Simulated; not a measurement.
CsAu (CsCl type, space group No. 221) at seven volumes, plane-wave PAW r²SCAN, scaled uniformly. One row is withheld.

```tsv
V (Å³/atom)	P (GPa)
35.526	1.67
36.697	1.01
37.868	?
39.040	0.00
40.211	-0.38
41.382	-0.70
42.553	-0.97
```

Question: Fit the shown pressures and predict the withheld one.

Answer: Third-order Birch–Murnaghan: P = (3/2)B₀(x^(7/2) − x^(5/2))[1 + (3/4)(B′ − 4)(x − 1)] with x = (V₀/V)^(2/3). Least squares on the six rows gives V₀ = 39.045 Å³/atom, B₀ = 13.95 GPa, B′ = 5.00. At V = 37.868, x = 1.0206 and P = 0.46 GPa. The run itself gave 0.46 GPa.

Space group Pm-3m (CsCl type). The workflow started from a Materials Project entry (that database holds measured and hypothetical structures alike); the Crystallography Open Database files this formula in space group No. 221, but the cells were not matched. Whether it is the stable phase at ambient conditions was not checked. Symmetry was held in the r²SCAN relaxation; whether a distortion lowers the energy is not shown. Scalar-relativistic: spin–orbit coupling is off unless named, which matters more the heavier the elements.

Potentials: the later of the program's two PAW sets.
